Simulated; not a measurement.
The slice is one period of a {100} plane through atoms; its size isn't given.

Method: r2SCAN (plane waves to 500 eV, PAW, scalar-relativistic). These are valence fields of a PAW run, semicore shells included where kept as valence: close to a nucleus they are smooth pseudo fields.

```
|*%@@@@@@%%###*******###%%@@@@@@%|
|%@@@@@@%%###*********###%%@@@@@@|
|@@@@@@@%%###*********###%%@@@@@@|
|@@@@@@%%###***********###%%@@@@@|
|@@@@@@%%##*************##%%@@@@@|
|@@@@%%%##***************##%%%@@@|
|@@%%%%##****+++++++++****##%%%%@|
|%%%%###***+++++++++++++***###%%%|
|%%####***+++++++++++++++***####%|
|#####***+++++=======+++++***####|
|####****+++===========+++****###|
|##*****++++===========++++*****#|
|*******+++=====---=====+++******|
|*******+++====-----====+++******|
|*******+++===-------===+++******|
|*******+++===-------===+++******|
|*******+++===-------===+++******|
|*******+++====-----====+++******|
|*******+++=====---=====+++******|
|##*****++++===========++++*****#|
|####****+++===========+++****###|
|#####***+++++=======+++++***####|
|%%####***+++++++++++++++***####%|
|%%%%###***+++++++++++++***###%%%|
|@@%%%%##****+++++++++****##%%%%@|
|@@@@%%%##***************##%%%@@@|
|@@@@@@%%##*************##%%@@@@@|
|@@@@@@%%###***********###%%@@@@@|
|@@@@@@@%%###*********###%%@@@@@@|
|%@@@@@@%%###*********###%%@@@@@@|
|*%@@@@@@%%###*******###%%@@@@@@%|
| *%@@@@@%%###*******###%%@@@@@%*|
```
Scale: ten equal steps from -3.00 (start of ' ') to 0.05 (end of '@'), in the order ' .:-=+*#%@'. Values: log₁₀ of the valence density in e/Å³. The map has 32 points along u (one character each, u = 0 at the left) and 32 along v (v = 0 in the bottom row). The scale is logarithmic, as a density can span decades between atoms and voids; values under 0.001 e/Å³ are set to 0.001.

```
|xxxx%@@@%*=:..     ..:=*%@@@%xxx|
|xxxx@@@@%*=:..     ..:=*%@@@@xxx|
|xxx%@@@@#*-:..     ..:-*#@@@@%xx|
|%%@@@@@%#+-:..     ..:-+#%@@@@@%|
|@@@@@@%#*=:..       ..:=*#%@@@@@|
|@@@@@%%#+-:..       ..:-+#%%@@@@|
|@@@@%##+=:..         ..:=+##%@@@|
|%%%##*+=-:.           .:-=+*##%%|
|****+=-::..           ..::-=+***|
|===--::...             ...::--==|
|:::::...                 ...::::|
|.......                   ......|
|.....                       ....|
|.                               |
|                                |
|                                |
|                                |
|.                               |
|.....                       ....|
|.......                   ......|
|:::::...                 ...::::|
|===--::...             ...::--==|
|****+=-::..           ..::-=+***|
|%%%##*+=-:.           .:-=+*##%%|
|@@@@%##+=:..         ..:=+##%@@@|
|@@@@@%%#+-:..       ..:-+#%%@@@@|
|@@@@@@%#*=:..       ..:=*#%@@@@@|
|%%@@@@@%#+-:..     ..:-+#%@@@@@%|
|xxx%@@@@#*-:..     ..:-*#@@@@%xx|
|xxxx@@@@%*=:..     ..:=*%@@@@xxx|
|xxxx%@@@%*=:..     ..:=*%@@@%xxx|
|xxxx%@@@%*=:...   ...:=*%@@@%xxx|
```
Scale: ten equal steps from 0.01 (start of ' ') to 0.85 (end of '@'), in the order ' .:-=+*#%@'. Values: electron localisation function (ELF). The map has 32 points along u (one character each, u = 0 at the left) and 32 along v (v = 0 in the bottom row). Points within 0.5 Å of a nucleus are blanked (x), as the pseudised field means little there.

Task: Which relaxed crystal do these maps come from?
A) hypothetical Ag₂S (anti-fluorite)
B) NiSi₂ (fluorite type, space group Fm-3m)
C) hypothetical YbSi₂ (fluorite)

Result: A, hypothetical Ag₂S (anti-fluorite). Atoms on the slice: S at (0.00, 0.00)

Ag2S was placed on the fluorite prototype; in this space group it isn't among the measured cells at hand, so it is a hypothetical phase, unless it forms under other conditions; the measured ambient cells at hand have space group No. 14. All were relaxed with their symmetry unable to fall. At this level the bands of Ag2S touch or barely overlap. NiSi2 is run without spin polarisation. YbSi2 is run without spin polarisation. YbSi2 was placed on the fluorite prototype; in this space group it isn't among the measured cells at hand, so it is a hypothetical phase, unless it forms under other conditions. The f-shell state is unchecked: a lower one may exist. (This holds for the magnetic or f-shell members.)
